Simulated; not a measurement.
Ag:
```yaml
crystal:
  lattice:
    - [2.74680, 0.00000, 0.00000]
    - [-1.37340, 2.37880, 0.00000]
    - [0.00000, 0.00000, 26.00000]
  atoms:
    - { symbol: Ag, position: [0.00000, 0.00000, 0.50000] }
```
Free-standing layer in the xy plane with vacuum along z and no interaction between images.

Relaxed with r²SCAN+D4. Special points in fractions of this cell's reciprocal vectors: Γ (0.000, 0.000, 0.000); M (0.500, 0.000, 0.000); K (0.333, 0.333, 0.000).

**Question.** List the band energies nearest the Fermi level at these points for DFT-r²SCAN+D4 with spin–orbit coupling with PAW potentials.

**Answer.** In eV from the Fermi level; about four levels below and three above (degenerate sets whole), none deeper than 8.9 eV; … stands for higher levels left out; points with the same levels are listed once.

```tsv
k	below	above
Γ	-2.85 -2.85 -2.67 -2.67	1.17 1.17 4.73 4.73
M	-3.00 -3.00 -2.04 -2.04	2.45 2.45 …
K	-3.96 -3.96 -3.13 -3.13	…
```

Space group P6/mmm (flat triangular-type). The layer was typed in or built on a layer type; whether it exists free-standing was not checked. It is flat by the symmetry kept. The r²SCAN+D4 relaxation kept the symmetry of its start; its stability against distortions is not shown here. The run is not spin-polarised. The pairwise dispersion correction was not fitted to metals.

Potentials: the later of the program's two PAW sets.
